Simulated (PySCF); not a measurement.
## ClMoO2+ (SMILES [O]=[Mo+](=[O])[Cl]): values from several kinds of calculation

```
quantity                         value                     level  conditions
--------------------------  ----------  ------------------------  ----------
highest occupied level       -14.19 eV     PBE/def2-TZVPD, PySCF         [1]
highest occupied level       -14.53 eV  r2SCAN/def2-TZVPD, PySCF         [1]
mean static polarisability  49.3 bohr³     PBE/def2-TZVPD, PySCF         [1]
mean static polarisability  48.3 bohr³  r2SCAN/def2-TZVPD, PySCF         [1]
orbital gap                    2.43 eV     PBE/def2-TZVPD, PySCF         [1]
orbital gap                    2.84 eV  r2SCAN/def2-TZVPD, PySCF         [1]
```

[1] gas phase, geometry PBE-D3(BJ)/def2-SVP.

Read each number with its level of theory.
